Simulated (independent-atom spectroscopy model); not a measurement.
Model calculation of the angle-resolved photoelectron peak ratio of a uniform film on a substrate, with effective attenuation lengths from TPP-2M inelastic mean free paths (nominal band gaps) corrected for elastic scattering by the single-scattering albedo, Dirac-Hartree-Slater cross sections, magic-angle geometry in the dipole approximation. Angles are from the surface normal. Film Bi₂Se₃ (6.75 g/cm³) on Si (2.33 g/cm³), photon energy 5414.7 eV, peaks Bi 3d5/2 (film) and Si 1s (substrate).

Attenuation lengths: 4.27 nm for the film peak in the film, 5.24 nm for the substrate peak in the film and 6.42 nm in the substrate.

Task: The model is R = R∞·[1 − exp(−d/(L_f cos θ))]/exp(−d/(L_s cos θ)), with L_f and L_s the lengths of the film and substrate peaks in the film, and R∞ = 1.096 the ratio of the two bulk signals. How thick is the film?

```
emission angle (°)  film/substrate ratio
                 0                  1.06
                10                  1.08
                20                  1.15
                30                  1.28
                40                  1.52
                45                  1.70
                50                  1.95
                55                  2.32
```

Result: d = 3.2 nm. At normal emission 1 − exp(−d/L_f) = 0.527 and exp(−d/L_s) = 0.543, which gives R ≈ 1.06.
